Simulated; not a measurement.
GaAs (wurtzite, space group No. 186) at seven volumes, plane-wave PAW r²SCAN, shape and atoms relaxed at each. One row is withheld.

| V (Å³/atom) | P (GPa) | gap on the k-mesh (eV) |
|---|---|---|
| 20.685 | 8.44 | 1.36 |
| 21.367 | 5.15 | 1.26 |
| 22.049 | 2.36 | 1.18 |
| 22.731 | 0.00 | 0.98 |
| 23.413 | -2.00 | 0.74 |
| 24.095 | -3.68 | 0.52 |
| 24.777 | ? | ? |

Question: Fit the shown pressures and predict the withheld one.

Answer: Third-order Birch–Murnaghan: P = (3/2)B₀(x^(7/2) − x^(5/2))[1 + (3/4)(B′ − 4)(x − 1)] with x = (V₀/V)^(2/3). Least squares on the six rows gives V₀ = 22.732 Å³/atom, B₀ = 72.18 GPa, B′ = 4.54. At V = 24.777, x = 0.9442 and P = -5.12 GPa. The run itself gave -5.10 GPa.

Question: Do the same for the gap.

Answer: A parabola in y = ln(V/V₀) gives E_g = 0.98 + (-6.5)y + (-27)y² eV; at y = 0.0861 that is 0.22 eV. The run gave 0.31 eV, so one smooth curve does not hold; the edges may move to other bands or points.

Space group P6_3mc (wurtzite). The workflow started from a Materials Project entry (that database holds measured and hypothetical structures alike); the Crystallography Open Database copy checked does not list it. It is not the phase usual at ambient conditions (space group No. 216). The cell was relaxed with r²SCAN under the symmetry of its start; its stability against distortions is not shown here. Spin–orbit coupling is left out wherever it is not named.

Potentials: the earlier of the program's two PAW sets. The files were generated under PBE; for other functionals the program regenerates the frozen cores, and for LDA and PBEsol the local potential too.
